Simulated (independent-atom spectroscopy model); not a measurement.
**X-ray reflectivity of Cu / MgO**

Calculated: specular X-ray reflectivity by Parratt recursion with Névot-Croce roughness and Henke factors; no beam divergence or background; θ is the grazing angle of incidence, not 2θ. Photon energy 10000 eV; layers from the top.

```
layer  density (g/cm³)  thickness (nm)  roughness of its top (nm)
   Cu              8.2            30.7                       0.59
  MgO             3.58       substrate                       0.19
```

```tsv
θ (°)	log₁₀ R
0.08	-0.03
0.11	-0.04
0.14	-0.05
0.17	-0.07
0.2	-0.09
0.23	-0.11
0.26	-0.15
0.29	-0.24
0.32	-0.52
0.35	-0.82
0.38	-1.25
0.41	-1.33
0.44	-1.48
0.47	-2.01
0.5	-1.75
0.53	-1.93
0.56	-2.52
0.59	-2.17
0.62	-2.20
0.65	-2.84
0.68	-2.67
0.71	-2.45
0.74	-2.84
0.77	-3.36
0.8	-2.80
0.83	-2.86
0.86	-3.61
0.89	-3.37
0.92	-3.03
0.95	-3.34
0.98	-4.32
1.01	-3.44
1.04	-3.33
1.07	-3.91
1.1	-4.34
1.13	-3.59
1.16	-3.66
1.19	-4.65
1.22	-4.25
1.25	-3.78
1.28	-4.04
1.31	-6.07
1.34	-4.26
1.37	-4.01
1.4	-4.45
1.43	-5.81
1.46	-4.35
1.49	-4.26
1.52	-4.90
1.55	-5.27
```

The reflectivity stays below one half from 0.32° on. Away from its ends the grid shows 10 minima deeper than 0.02 in log₁₀ R, and log₁₀ R is -5.3 at 1.55°. Above the critical angle this step would barely resolve the fastest fringes.
